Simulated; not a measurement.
In PBEsol (plane waves, PAW), ZrO2 in the tetragonal phase (P4_2/nmc; Zr on 2a, O on 4d) relaxes to a = 3.584 Å, c = 5.177 Å. Its formation energy from the elements is -3.45 eV/atom, with no fitted shifts.

The Kohn–Sham gap is 4.00 eV (indirect). The valence maximum lies on the M–Γ line, 57 % of the way from M and the conduction minimum at Γ. HSE06 on the same cell gives 5.73 eV. Gap from PBEsol with spin–orbit coupling: 4.00 eV. The electron mass is 0.57, 0.57, 2.1 mₑ (principal values). The hole mass is 0.69, 2.3, 14 mₑ (principal values).

The bulk modulus is 181 GPa.

This is a known high-temperature phase of the composition, computed here at zero pressure and temperature. The PBEsol relaxation kept the symmetry of its start; whether a distortion lowers the energy is not shown. No spin polarisation was allowed. The references are the lowest solids computed at this level, not always the standard phases (solids in place of the gases). Spin–orbit coupling is left out wherever it is not named.

Potentials: the later of the program's two PAW sets.
